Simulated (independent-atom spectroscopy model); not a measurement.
Calculated for a thin film: kinematic factor at the mean atomic weight, Rutherford cross section in the laboratory frame with L'Ecuyer screening, area = atoms × cross section. Energy loss, isotope splitting and nuclear resonances are left out, resolution is ideal, and atoms about as light as the ion give no peak. Conditions: 2.3 MeV ⁴He ions, scattering angle 170°.

Problem. Which composition gives this spectrum?

| energy (keV) | relative intensity |
| --- | --- |
| 1791 | 23.4 |
| 2060 | 100.0 |

In this model the signal per atom, relative to the largest, is 0.234 for the peak at 1791, 1.00 for the peak at 2060.

A. NdCu
B. NdCu₂
C. NdCu₅
D. NdCu₆

Solution. A. Assignments: 1791 Cu, 2060 Nd. Intensity over signal per atom gives Cu 23.4/0.234 ≈ 100, Nd 100.0/1.00 ≈ 100, in the ratio 1 : 1.
